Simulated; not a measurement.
A starting guess for EuSnSe2:

```yaml
crystal:
  lattice:
    - [3.85000, 0.00000, 0.00000]
    - [-1.92500, 3.33420, 0.00000]
    - [0.00000, 0.00000, 7.09167]
  atoms:
    - { symbol: Se, position: [0.66667, 0.33333, 0.79655] }
    - { symbol: Sn, position: [0.00000, 0.00000, 0.00000] }
    - { symbol: Se, position: [0.33333, 0.66667, 0.20345] }
    - { symbol: Eu, position: [0.00000, 0.00000, 0.50000], spin: 7.0 }
```

Task: What pressure and largest force component does PBE+D3(BJ) (plane waves, PAW) find here?

Result: 15.9 GPa and 2.97 eV/Å.

Task: Cell and atoms are relaxed under the start's symmetry. What changes?

Result: The volume grows by 22.8 % and the energy changes by -473 meV/atom; space group P-3m1. Structure at the end of this first relaxation, on a coarse k-mesh:
```yaml
crystal:
  lattice:
    - [4.23779, 0.00000, 0.00000]
    - [-2.11889, 3.67003, 0.00000]
    - [0.00000, 0.00000, 7.18842]
  atoms:
    - { symbol: Se, position: [0.66667, 0.33333, 0.74729] }
    - { symbol: Sn, position: [0.00000, 0.00000, 0.00000] }
    - { symbol: Se, position: [0.33333, 0.66667, 0.25271] }
    - { symbol: Eu, position: [0.00000, 0.00000, 0.50000] }
```

A made-up cell: these elements were put on the sites of a structure type; neither database checked (COD, Materials Project) lists it. Its standing as an ambient phase is unchecked. The cell was relaxed with PBE+D3(BJ) under the symmetry of its start; whether a distortion lowers the energy is not shown. The runs shown start from the moments given; the last run of the workflow is ferromagnetic, chosen from 4 collinear starts compared on coarse meshes (ties went to the first, and starts can fall back to one state), not a proven ground state. The 4f shell is in the valence, and the state reached may lie above the lowest one. No Hubbard U is applied. Spin–orbit coupling is left out wherever it is not named.

Potentials: the later of the program's two PAW sets.
